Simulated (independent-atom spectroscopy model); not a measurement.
Simulated ion backscattering from a thin film (Rutherford cross sections with L'Ecuyer screening, mean atomic weights, no energy loss or resonances); ideal resolution, and atoms about as light as the ion give no peak. Conditions: 2 MeV ⁴He ions, scattering angle 150°.

Task: Which composition gives this spectrum?

| energy (keV) | relative intensity |
| --- | --- |
| 1075 | 2.1 |
| 1252 | 15.4 |
| 1500 | 4.4 |
| 1824 | 100.0 |

In this model the signal per atom, relative to the largest, is 0.0319 for the peak at 1075, 0.0579 for the peak at 1252, 0.132 for the peak at 1500, 1.00 for the peak at 1824.

A. Dy₂Mg₂Cr₃S₁₀
B. DyMgCrS₄
C. DyMg₂Cr₃S₈
D. Dy₃Mg₂CrS₈

Result: D. Assignments: 1075 Mg, 1252 S, 1500 Cr, 1824 Dy. Intensity over signal per atom gives Mg 2.1/0.0319 ≈ 67, S 15.4/0.0579 ≈ 270, Cr 4.4/0.132 ≈ 33, Dy 100.0/1.00 ≈ 100, in the ratio 2 : 8 : 1 : 3.
